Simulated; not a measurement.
Data:

MoS2:
```xyz
6
Lattice="3.1741 0.0000 0.0000 -1.5870 2.7488 0.0000 0.0000 0.0000 12.4868" Properties=species:S:1:pos:R:3 pbc="T T T"
Mo     0.0000     1.8326     3.1217
Mo     1.5870     0.9163     9.3651
S      0.0000     1.8326     7.8118
S      1.5870     0.9163     1.5684
S      1.5870     0.9163     4.6750
S      0.0000     1.8326    10.9183
```

This is the r²SCAN+D4-relaxed structure.

Task: All from plane-wave PAW r²SCAN+D4, unless another level is named. Give the Bader charges.

Result: Mo +1.31, S -0.66 e.

Space group P6_3/mmc. Symmetry was held in the r²SCAN+D4 relaxation. No spin polarisation was allowed.

Potentials: the later of the program's two PAW sets.
